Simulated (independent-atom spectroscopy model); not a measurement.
Microprobe k-ratios of SiNi

Material: SiNi, density 6.192 g/cm³ (from a cell in the Crystallography Open Database). Simulated microprobe data: single-scattering Monte Carlo (8000 tracks, Dirac elastic cross sections, Joy-Luo stopping), k-ratios against notional pure-element standards, absorption on the way out, no fluorescence or Coster-Kronig feeding. H to Be give no line.

Input settings:

```yaml
task: "epma"
elements: ["Si", "Ni"]
counts: [1, 1]
density: 6.192   # g/cm^3
beam_energy: 20.0   # keV
take_off_angle: 40   # deg
```

Beam 20 keV at normal incidence, take-off angle 40°.

```
 line  mass share (%)  k-ratio  k / mass fraction  escaping fraction  mean depth (nm)
Si Kα            32.4    0.186               0.57               0.46              460
Ni Kα            67.6    0.646               0.96               0.98              350
```

Run: 0.89 s of CPU time on 1 thread of Intel(R) Xeon(R) Processor @ 2.60GHz (shared host), peak memory 0.87 GiB. The time includes the standards where they had not yet been cached.
